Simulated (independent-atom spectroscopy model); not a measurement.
# EuCu₂Sn₂: electron backscattering and penetration

Material: EuCu₂Sn₂, density 7.941 g/cm³ (from a DFT-relaxed cell). Simulated by single-scattering Monte Carlo in a thick homogeneous target (6000 tracks per energy, so values carry statistical noise): Dirac partial-wave elastic cross sections of free atoms and continuous slowing down by the Joy-Luo formula, without straggling or secondary electrons. Tracks are followed down to 3 % of the beam energy or 100 eV, whichever is larger.

Input settings:

```yaml
task: "sem"
elements: ["Eu", "Cu", "Sn"]
counts: [1, 2, 2]
density: 7.941   # g/cm^3
beam_energy: [5, 30, 50]   # keV
tilt: 60   # deg
```

Beam tilt 60° from the normal.

| beam (keV) | backscatter coefficient | mean exit energy / beam energy | depth holding 99 % of tracks (nm) | median deposition depth (nm) | radius holding 90 % of exits (nm) |
| --- | --- | --- | --- | --- | --- |
| 5 | 0.55 | 0.78 | 120 | 30 | 72 |
| 30 | 0.58 | 0.82 | 2100 | 560 | 1200 |
| 50 | 0.59 | 0.82 | 4900 | 1300 | 2700 |

Run: 2.2 s of CPU time on 1 thread of Intel(R) Xeon(R) Processor @ 2.60GHz (shared host), peak memory 0.87 GiB.
